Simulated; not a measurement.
What DFT gives for HfRu

```xyz
2
Lattice="3.2684 0.0000 0.0000 0.0000 3.2684 0.0000 0.0000 0.0000 3.2684" Properties=species:S:1:pos:R:3 pbc="T T T"
Ru    1.6342    1.6342    1.6342
Hf    0.0000    0.0000    0.0000
```

The numbers come from plane-wave PAW DFT: PBE, no spin polarisation, 420 eV, 10×10×10 Γ-centred k points, fermi-dirac occupations (width 0.1 eV). Nothing was relaxed.

Metal or insulator?

It is a metal, with about 0.41 states/eV a cell as the mean within 0.25 eV of the Fermi level, mostly Hf d (44 %) and Ru d (38 %).

Describe some of the short contacts.

Ru–Hf at 2.83 Å: least valence density 0.29 e/Å³ and ELF 0.22 there. Ru–Ru at 3.27 Å: least valence density 0.23 e/Å³ and ELF 0.44 there. Hf–Hf at 3.27 Å: least valence density 0.17 e/Å³ and ELF 0.23 there. These are pseudo-fields; inside the PAW spheres they differ from the all-electron ones.

Which element gives electrons and which takes them?

Bader charges in e: Hf +1.45, Ru -1.45. In the mean Hf gives up most and Ru takes most.

Is it stable against the elements?

-0.76 eV an atom against the elements' usual phases (free molecules for gases, crystals otherwise, with no correction for O₂ or N₂), so it is bound against them; other compounds may still compete. Relaxing would lower it.

What does the stress say?

The pressure is -3.7 GPa (compression positive), so with the atoms held at these fractions the cell would first shrink.

Origin: a database entry at a rescaled volume.

The run behind this (2 atoms in its input) took 13 s of wall time on one thread (processor not recorded). The program was a development build.
